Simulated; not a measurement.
**Question.** Volume from PBE minus that from PBEsol (% of the latter), each on its own relaxed cell (plane waves, PAW; no spin–orbit coupling, no Hubbard U), over 35 phases of the class «intermetallics»: what sign and size do you expect?

**Answer.** Mean 3.6 %, median 3.4 %, mean absolute 3.6 %; eight in ten lie between 2.9 and 4.9 %, and 97 % are above zero. The one negative value, AlIr, compares two different structures and isn't the functionals' effect on one phase.

Some cases that may be named, with their rank among the 35 from the lowest: AlIr, Cmcm (Al on 4c, Ir on 4c) -0.8 % (rank 1; unlike minima: the close zigzag chains are of Al with PBE, but of Ir with PBEsol); TaAl, L1₀ or tetragonal B2 2.7 % (rank 2); MoPt, L1₀ or tetragonal B2 3.4 % (rank 17); MoIr, rock salt 3.4 % (rank 18); AlAg, rock salt 5.0 % (rank 34); ScAg3, Cu3Au type 6.3 % (rank 35).

The phases are those computed here (of each formula those with measured values and the lowest at some level), not a balanced benchmark, and neither functional is the truth. Pairs that end in unlike spin orders or in unlike minima as told by c/a alone (over 6 % apart, 30 % for weakly bound crystals; this misses AlIr, where the atoms' positions differ), magnets with 4f shells, solids of gases and phases set aside for tests are left out.

4 of the phases carry moments, in the orders computed and without U.

Typed or built starts, not in the databases checked: AlIr, Cmcm (Al on 4c, Ir on 4c); TaAl, L1₀ or tetragonal B2; MoIr, rock salt; MoPt, L1₀ or tetragonal B2; AlAg, rock salt; ScAg3, Cu3Au type. Unstable at this level: MoIr, rock salt with PBEsol; AlAg, rock salt with PBEsol. All cells were relaxed under the symmetry of their starts (and spin orders); stability against distortions was not tested throughout. Named crystals with no word on spin ran without spin polarisation. Scalar-relativistic: spin–orbit coupling is off unless named, which matters more the heavier the elements.

Potentials: the earlier of the program's two PAW sets. The files were generated under PBE; for other functionals the program regenerates the frozen cores, and for LDA and PBEsol the local potential too.

The program is a plane-wave DFT code.
